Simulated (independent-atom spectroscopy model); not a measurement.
**ZnSb: microprobe k-ratios**

Material: ZnSb, density 6.365 g/cm³ (from a cell in the Crystallography Open Database). k-ratios are calculated against notional pure-element standards by Monte Carlo with 8000 tracks; absorption is included, secondary fluorescence is not, and H to Be give no line.

Beam 25 keV at normal incidence, take-off angle 40°.

| line | mass share (%) | k-ratio | k / mass fraction | escaping fraction | mean depth (nm) |
| --- | --- | --- | --- | --- | --- |
| Zn Kα | 34.9 | 0.357 | 1.02 | 0.93 | 510 |
| Sb Lα | 65.1 | 0.616 | 0.95 | 0.78 | 610 |

Run: 1.0 s of CPU time on 1 thread of Intel(R) Xeon(R) Processor @ 2.60GHz (shared host), peak memory 0.87 GiB. The time includes the standards where they had not yet been cached.
